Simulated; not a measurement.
Unnamed-code input:

Unnamed-code input:
```yaml
crystal:
  lattice:
    - [2.1749998409, 1.2557367437, 0.809594111]
    - [-2.1749998409, 1.2557367437, 0.809594111]
    - [0.0, -2.5114734873, 0.809594111]
  atoms:
    - { symbol: V, position: [0.0, 0.0, 0.0] }
kpoints:
  mp_grid: { grid: [20, 20, 20] }
hamiltonian:
  xc: r2scan
  pseudopotentials: { kind: paw }
scf:
  occupations: { method: gaussian, width: 0.1 }
relax:
  f_tol: 0.002
  max_steps: 60
  cell: { stress_tol: 0.015 }
output: { eigenvalues: true }
```

Output (shortened):

```
Relaxation: its limit of steps is 60 (relax.max_steps)
Pseudopotentials: kind: paw
Pseudopotential: V, paw, valence charge 13
Functional definition: r2SCAN
Crystal: 1 atoms, lattice volume = 13.267 Å³
Basis set: ecut = 500 eV, 345 PW (Γ), exchange–correlation on 80×80×80 points (64 copies of the dense FFT grid, shifted against one another)
Bands: 11, of which v1, the nominal top of the filled ones, is band 7 counted from 1 (6 counted from 0)
Symmetry: 12 space group operations
Space group: R-3m (ITA 166), of the structure as read, at distance tolerance 2.4e-5 Å
k-points: 781 of 8000
PAW frozen core: V, regenerated for the run's functional
Initial wavefunctions: pseudopotential atomic-orbital guess
Eigensolver: davidson
Functional: x = r2scan, c = r2scan; τ floored in thin density (d = 2e-4 eV/Å³)
all-band conjugate gradients solve this SCF's bands
SCF 1 converged in 6 iterations: F = -2917.070876 eV  dr2 = 2.74e-8
relax step   1: F+E_penalty+E_count = -2917.07087581 eV  Δ(F+E_penalty+E_count) = +0.000e0 eV  max|allowed force component| = 0.000e0 eV/Å  Δτ_max = 0.0000 Å  P = -0.045 GPa  Ω = 13.267 Å³  (6 SCF iters, dr2 threshold 1.00e-7 eV, accepted)
density extrapolation: transplant  |δρ|_rms = 4.401e-2 e/Å³  SAD shift = 1.213e-3 e/Å³
Crystal: 1 atoms, lattice volume = 13.268 Å³
Initial density: handed on by an earlier stage of this run
Initial wavefunctions: those handed on with the density
SCF 2 converged in 3 iterations: F = -2917.070900 eV  dr2 = 3.60e-8
relax step   2: F+E_penalty+E_count = -2917.07089979 eV  Δ(F+E_penalty+E_count) = -2.397e-5 eV  max|allowed force component| = 0.000e0 eV/Å  Δτ_max = 0.0000 Å  P = -0.064 GPa  Ω = 13.268 Å³  energy of the carried Pulay correction = -3.164e-7 eV  (3 SCF iters, …
density extrapolation: transplant  |δρ|_rms = 4.404e-2 e/Å³  SAD shift = 1.699e-2 e/Å³
Crystal: 1 atoms, lattice volume = 13.203 Å³
SCF 3 converged in 5 iterations: F = -2917.070819 eV  dr2 = 6.07e-9
relax step   3: F+E_penalty+E_count = -2917.07081875 eV  Δ(F+E_penalty+E_count) = +8.104e-5 eV  max|allowed force component| = 0.000e0 eV/Å  Δτ_max = 0.0000 Å  P = +0.882 GPa  Ω = 13.203 Å³  energy of the carried Pulay correction = +2.464e-5 eV  (5 SCF iters, …
density extrapolation: transplant  |δρ|_rms = 4.449e-2 e/Å³  SAD shift = 1.084e-2 e/Å³
Crystal: 1 atoms, lattice volume = 13.285 Å³
SCF 4 converged in 8 iterations: F = -2917.070974 eV  dr2 = 1.55e-13
relax step   4: F+E_penalty+E_count = -2917.07097432 eV  Δ(F+E_penalty+E_count) = -7.454e-5 eV  max|allowed force component| = 0.000e0 eV/Å  Δτ_max = 0.0000 Å  P = -0.309 GPa  Ω = 13.285 Å³  energy of the carried Pulay correction = -5.419e-6 eV  (8 SCF iters, accepted)
density extrapolation: transplant  |δρ|_rms = 4.427e-2 e/Å³  SAD shift = 2.460e-3 e/Å³
Crystal: 1 atoms, lattice volume = 13.264 Å³
SCF 5 converged in 3 iterations: F = -2917.071003 eV  dr2 = 6.48e-8
relax step   5: F+E_penalty+E_count = -2917.07100260 eV  Δ(F+E_penalty+E_count) = -2.827e-5 eV  max|allowed force component| = 0.000e0 eV/Å  Δτ_max = 0.0000 Å  P = +0.004 GPa  Ω = 13.264 Å³  energy of the carried Pulay correction = +2.205e-6 eV  (3 SCF iters, …
Crystal: 1 atoms, lattice volume = 13.264 Å³
Initial wavefunctions: pseudopotential atomic-orbital guess (no wavefunctions were taken with the density)
SCF 6 converged in 5 iterations: F = -2917.071000 eV  dr2 = 4.18e-13
relax step   6: F+E_penalty+E_count = -2917.07099999 eV  Δ(F+E_penalty+E_count) = +2.603e-6 eV  max|allowed force component| = 0.000e0 eV/Å  Δτ_max = 0.0000 Å  P = +0.000 GPa  Ω = 13.264 Å³  stress off target by 7.42e-3 GPa  SCF on the basis re-selected at …
SCF converged after 5 iterations
Stability not checked: this state was not tested for a lower state beside it, because too few of the mixer's solves of this state at the end of the SCF gave a …
Free energy (F): -2917.071000 eV
Harris-Foulkes:  -2917.071000 eV  (|F-HF|=1.82e-12)
Internal energy: -2917.063605 eV  (E = F + TS)
E sigma→0 (E₀):  -2917.067302 eV
Entropy (-TS):   -0.007395 eV (-7.395 meV/atom)
Fermi energy:    16.807737 eV
--- Per-component energies (eV) ---
  E_band       = -155.900187
  E_kinetic    = 336.996977
  E_local      = -884.939744  (includes V_loc(G=0)·N_el)
  E_nonlocal   = -45.520764
  E_hartree    = 407.403859
  E_xc         = -126.841263
  E_vxc        = -184.693581  (∫ρ·V_xc dr)
  E_paw        = -1121.439399  (= ΣΔE_a)
  E_vpaw       = -204.930955  (= ΣTr[D̂ρ^β])
  E_aug_tail   = 0.000182  (compensation charges beyond the density's cutoff)
  E_vtau       = 12.379991  (kinetic-family band-sum trace: ∫τ·v_τ [+ j·A + Jᵃ·Aᵃ] dr)
  E_ewald      = -1482.457672
  E_core_change = -0.265781  (= ΣΔE_core)
  E_smearing   = -0.007395  (= −TS)
  E_closure    = 0.000000  (closes the sum)
  Σ components = -2917.071000   (vs F -2917.071000, Δ=0.00e0)
--- Forces (eV/Å), atoms counted from 1 ---
  atom   1  V      0.00000000     0.00000000     0.00000000
  max |Σ_I F_I| component: 0.0 eV/Å
--- Stress (GPa, compression-positive) ---
        0.004001       0.000000       0.000000
        0.000000       0.004001       0.000000
        0.000000       0.000000      -0.007421
  P = ⅓ Tr σ = 0.0002 GPa (0.002 kbar)
  The stress holds the Pulay correction. Without it, at fixed plane waves, as pw.x and ABINIT print it: P = -0.0582 GPa
  The stress includes an estimate of the error left by incomplete SCF convergence (largest component  0.0000 GPa …
--- Band table (eV; the first three rows and the last of 781) ---
  k-point 0: bands = ["-49.5451", "-21.7361", "-21.7361", "-21.4050", "9.6878", "16.4045", "17.4842", "17.4842", "19.6813", "19.6813", "36.5660"]
  k-point 1: bands = ["-49.5382", "-21.7458", "-21.7353", "-21.4365", "9.8034", "16.4800", "17.4424", "17.5207", "19.5837", "19.6569", "36.6125"]
  k-point 2: bands = ["-49.5179", "-21.7758", "-21.7330", "-21.5252", "10.1420", "16.6881", "17.3196", "17.6327", "19.3251", "19.5936", "36.7053"]
  k-point 780: bands = ["-49.1474", "-22.5334", "-22.2172", "-22.2172", "13.5928", "13.5928", "20.3918", "20.3918", "21.3752", "27.4155", "27.4155"]
  band table: 11 of 11 bands, residual norms ≤ 1.0e-3 eV
--- Relaxed structure (5 steps of the walk, 4 accepted, 1 SCFs on fresh bases) ---
  F+E_penalty+E_count = -2917.07099999 eV   max|allowed force component| = 0.000e0 eV/Å   (the final SCF, on the basis selected at the relaxed cell)
to start a new deck from the relaxed geometry:
  cell:  # Å, volume = 13.2637 Å³
    - [2.180838357108123, 1.2591076125520095, 0.8050572162448112]
    - [-2.180838357108123, 1.2591076125520095, 0.8050572162448112]
    - [0.0, -2.518215225054299, 0.8050572163225727]
  atoms:
    - { symbol: V, position: [0.0, 0.0, 0.0] }
```

Cost: roughly 2.2 core-minutes on shared cores.

The start of the workflow was typed in or built on a structure type; neither database checked (COD, Materials Project) lists it. It is not the phase usual at ambient conditions (space group No. 229). Symmetry was held in the r²SCAN relaxation; whether a distortion lowers the energy is not shown. No spin polarisation was allowed.

Potentials: the later of the program's two PAW sets.

The unnamed code is a plane-wave DFT program.
